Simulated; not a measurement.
All numbers below come from an electronic-structure code, DFT PBE+D3(BJ), scalar-relativistic, plane waves, PAW. The final run on the 6-atom cell used 420 eV, a Γ-centred 12×12×4 mesh, 0.10 eV smearing and no spin polarisation.

Formation energies are uncorrected and refer to the elements' standard structures at the same level.

Problem. Give a relaxed trial structure of a trigonal metal with formula CaZrSe2S2, with a formation energy near −1.02 eV/atom and about 24 Å³ per atom, in a cell of 6 atoms. Its symmetry should be P3m1 (No. 156).

Solution. CaZrSe2S2, space group P3m1 (No. 156). Ca is surrounded by 3 S at 2.71 Å and 3 Se at 2.99 Å; Zr is surrounded by 3 S at 2.53 Å and 3 Se at 2.70 Å; Se on its first site has 3 Ca at 2.99 Å, 3 Se at 3.43 Å and 6 Se at 3.65 Å; S on its first site is surrounded by 3 Ca at 2.71 Å; 2 more sites not described.

```
Ca Zr Se S
1.0
     3.64884    0.00000    0.00000
    -1.82442    3.15999    0.00000
     0.00000    0.00000   12.31555
Ca Zr Se S
1 1 2 2
Cartesian
  1.8244 1.0533 1.3669
  1.8244 1.0533 7.8763
  0.0000 2.1067 3.4868
  0.0000 0.0000 6.1918
  0.0000 0.0000 11.9728
  0.0000 2.1067 9.2818
```

| Item | Value |
| --- | --- |
| Volume per atom | 23.7 Å³ |
| Density | 4.1 g/cm³ |
| Formation energy | −1.02 eV/atom |
| Gap on the 12×12×4 mesh of the 6-atom cell | 0 eV (a metal) |

It was reached by relaxing an invented guess, and it needn't be the stable form of this composition. Other answers may fit too; this one was computed.

A structure relaxed within its symmetry needn't be a true minimum.

Wall time of the runs with 6 atoms in the input, where recorded: PBE+D3(BJ) single point (2 runs), 13 to 56 s each; PBE+D3(BJ) cell relaxation (2 runs), 94 s to 6.9 min each. They ran on one thread of Intel Xeon at 2.5 GHz (Skylake/Cascade Lake). Launch command: `dft run input.yaml --threads 1 --pin off --max-ram 2560MiB --backend cpu --events-out ev --progress --plain --runs-dir out`. Each time covers all that its run computed. The hosts were shared, and the program was a development build.
